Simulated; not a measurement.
Clean, relaxed (001) surface of Ti, space group P6_3/mmc (No. 194) (top face towards +c; atoms held fixed, by place in the list: 1):

```
CELL_PARAMETERS angstrom
2.93580 0.00000 0.00000
-1.46790 2.54247 0.00000
0.00000 0.00000 21.63619
ATOMIC_POSITIONS crystal
Ti 0.33333 0.66667 0.39286
Ti 0.66667 0.33333 0.49509
Ti 0.33333 0.66667 0.59728
```

Theory: DFT r2SCAN, scalar-relativistic, plane waves, PAW. Cutoff 500 eV; k points 12×12×1 on the computed 3-atom cell (Γ-centred); Gaussian smearing, width 0.10 eV; no spin polarisation. The cell repeats along c with a dipole correction in the vacuum.

CO is adsorbed on the top face, one adsorbate per 7.5 Å², and relaxed from 3 starting sites (fractions of a and b). The adsorption energy is E(slab + adsorbate) − E(slab) − E(free adsorbate, spin-polarised where open-shell). Heights count from the highest slab atom after relaxation. Δφ is the top face's. Δp counts per cell along +c. Bonded neighbours lie within 1.25 times the sum of covalent radii (1.35 for H) and, on that scale, within 12 % of the closest. With the adsorbate the cell is lengthened along c to keep the vacuum.

```json
{"start": "top (Ti) at (0.33, 0.67)", "ends at": "(0.33, 0.67), 1 bonded neighbour (Ti)", "E_ads (eV)": "-1.30", "height (Å)": "2.09", "shortest contact": "C–Ti 2.09 Å", "Δφ (eV)": "+2.26", "Δp (e·Å)": "-0.088", "whole?": "yes"}
{"start": "hollow (Ti-Ti-Ti) at (0.00, 0.00)", "ends at": "(0.00, 0.00), 3 bonded neighbours (Ti)", "E_ads (eV)": "-1.58", "height (Å)": "1.53", "shortest contact": "C–Ti 2.28 Å", "Δφ (eV)": "+1.75", "Δp (e·Å)": "-0.064", "whole?": "yes"}
{"start": "bridge (Ti-Ti) at (0.83, 0.67)", "ends at": "(0.76, 0.52), 2 bonded neighbours (Ti)", "E_ads (eV)": "-1.58", "height (Å)": "1.61", "shortest contact": "C–Ti 2.25 Å", "Δφ (eV)": "+1.93", "Δp (e·Å)": "-0.071", "whole?": "yes"}
```

Among the sites tried, the lowest end comes from the hollow (Ti-Ti-Ti) at (0.00, 0.00) start; the bridge (Ti-Ti) at (0.83, 0.67) start ended within 0.02 eV of it, though not always at the same place; other sites may lie lower.

Each end is the local minimum or symmetric point that its start leads to. The slab is only 4.6 Å thick, so the energies aren't converged with thickness.

For at least one of the starts the bottom face's work function also shifts by over 0.1 eV: the slab is too thin to screen the adsorbate, so the work functions aren't converged with thickness.

Wall times, where recorded: r2SCAN cell relaxation (2 atoms), 23 s on 2 threads; r2SCAN relaxation (5 runs, 2 to 5 atoms), 30 s to 5 min each on 2 to 4 threads. They ran on Intel Xeon 6975P-C (Granite Rapids) or Intel Xeon Platinum 8259CL (Skylake/Cascade Lake), where recorded. Launch command of the longest: `dft run input.yaml --threads 2 --pin off --max-ram 5120MiB --backend cpu --events-out ev --progress --plain --runs-dir out`. Each time covers all that its run computed. Some hosts were shared with other jobs. The program was a development build.
